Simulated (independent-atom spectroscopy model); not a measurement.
Simulated ion backscattering from a thin film (Rutherford cross sections with L'Ecuyer screening, mean atomic weights, no energy loss or resonances); ideal resolution, and atoms about as light as the ion give no peak. Conditions: 0.1 MeV ¹H ions, scattering angle 165°.

Q: Which composition gives this spectrum?

| energy (keV) | relative intensity |
| --- | --- |
| 90.6 | 9.6 |
| 94.7 | 48.0 |
| 96.4 | 100.0 |

In this model the signal per atom, relative to the largest, is 0.192 for the peak at 90.6, 0.480 for the peak at 94.7, 1.00 for the peak at 96.4.

A. Ca₆Ag₃Ge₅
B. Ca₂Ag₂Ge₃
C. CaAgGe
D. CaAg₂Ge₂

A: D. Assignments: 90.6 Ca, 94.7 Ge, 96.4 Ag. Intensity over signal per atom gives Ca 9.6/0.192 ≈ 50, Ge 48.0/0.480 ≈ 100, Ag 100.0/1.00 ≈ 100, in the ratio 1 : 2 : 2.
